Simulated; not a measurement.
CsCaH₃ (cubic perovskite, Pm-3m), PBEsol (plane waves, PAW), all energies at zero smearing, with the estimated change up to a 700 eV cutoff added, with one set of potentials and settings (totals compare only within such a set). Cell of 5 atoms (1 Cs, 1 Ca, 3 H): -7428.542 eV.

```
element                reference phase  E (eV/atom)
-------  -----------------------------  -----------
Cs       P6_3/mmc, 2 atoms in the cell   -5585.7977
Ca          Fm-3m, 1 atoms in the cell   -1793.7315
H            Cmce, 4 atoms in the cell     -15.6194
```

Formation energy per atom, worked out: (-7428.542 − 1×(-5585.7977) − 1×(-1793.7315) − 3×(-15.6194))/5 = -0.431 eV/atom (-42 kJ per mol of atoms), at 0 K, without zero-point energy or fitted corrections.

The workflow started from a Materials Project entry (that database holds measured and hypothetical structures alike); the Crystallography Open Database copy checked does not list it. Whether it is the stable phase at ambient conditions was not checked. The cell was relaxed with PBEsol under the symmetry of its start; its stability against distortions is not shown here. The references are the lowest solids computed at this level, not always the standard phases (solids in place of the gases). Spin–orbit coupling is left out wherever it is not named.

Potentials: the later of the program's two PAW sets.
